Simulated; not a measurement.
Pm:
```
Pm
1.0
    3.41875     0.00000     0.00000
   -1.70938     2.96073     0.00000
    0.00000     0.00000    11.04885
Pm
4
Cartesian
  0.00000   0.00000   0.00000
  0.00000   0.00000   5.52443
  0.00000   1.97382   2.76221
  1.70938   0.98691   8.28664
```
Starting moments (μB, in the order of the atoms Pm Pm Pm Pm): 5.1 5.1 5.0 5.0.

Relaxed with LDA. Special points in fractions of this cell's reciprocal vectors: Γ (0.000, 0.000, 0.000); M (0.500, 0.000, 0.000); K (0.333, 0.333, 0.000); A (0.000, 0.000, 0.500); L (0.500, 0.000, 0.500); H (0.333, 0.333, 0.500).

Question: List the band energies nearest the Fermi level at these points for LDA in a plane-wave PAW code.

Answer: In eV from the Fermi level; about four levels below and three above (degenerate sets whole), none deeper than 8.9 eV; points with the same levels are listed once.

```tsv
k	below	above
Γ ↑	-0.14 -0.14 -0.09 -0.09	0.03 0.07 0.08 0.08 0.08 0.08
M ↑	-0.16 -0.11 -0.03 -0.02	0.04 0.05 0.05
K ↑	-0.13 -0.13 -0.12 -0.12 -0.03	0.07 0.11 0.12 0.12
A ↑	-0.02 -0.02 -0.02 -0.02	0.02 0.02 0.02 0.02
L ↑	-0.08 -0.08 -0.04 -0.04	0.02 0.02 0.06 0.06
H ↑	-0.16 -0.16 -0.05 -0.05	0.03 0.03 0.14 0.14
Γ ↓	-3.24 -1.54 -1.52 -1.33	1.39 1.56 1.96
M ↓	-1.63 -1.49 -1.04 -0.51	0.10 0.52 0.58
K ↓	-0.35 -0.35	0.04 0.24 0.24
A ↓	-2.65 -2.65 -1.26 -1.26	1.66 1.66 2.00 2.00
L ↓	-0.89 -0.89 -0.42 -0.42	1.63 1.63 2.11 2.11
H ↓	-0.57 -0.57	0.47 0.47 0.80 0.80
```

Space group P6_3/mmc (dhcp (α-La type)). The cell was relaxed with LDA under the symmetry of its start. Spin order of the final state: ferromagnetic, the only order run, not a proven ground state. The volume lies over 15 % below that of the usual cell of this phase: another minimum, or an error of the functional. The 4f shell is in the valence, and the state reached may lie above the lowest one. No Hubbard U is applied. Spin–orbit coupling is left out wherever it is not named.

Potentials: the later of the program's two PAW sets.
